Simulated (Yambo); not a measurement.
Material: SiO$_{2}$ (space group C2/c, No. 15); a = b = 6.9002 Å, c = 5.0849 Å, α = β = 108.65°, γ = 75.40° (12 atoms in the cell). The geometry is that of Materials Project entry mp-562490, symmetrised and not relaxed again.

With PBEsol (pw.x of Quantum ESPRESSO, ONCV potentials, without SOC), the gap between the mesh's edge points ((-0.5, -0.5, 0) → Γ) is 5.786 eV.

### Question
Estimate the G0W0 gap between the same points from Yambo (2×2×4 Γ-centred k mesh, 304 bands and a 7 Ry block in the screening, 304 bands in G with the Bruneval-Gonze terminator, plasmon pole fitted at 27.2 eV).

### Answer
The correction is 2.982 eV, giving 8.768 eV, 1.5 times the PBEsol value.  Nearest settings tried, and what they do to the gap: 140 bands in W: +47 meV; 3 Ry block (135 vectors against 455): +1 meV. Not varied: bands in G, mesh. So the settings aren't converged at that level. 

This is not the ordinary phase of the substance.
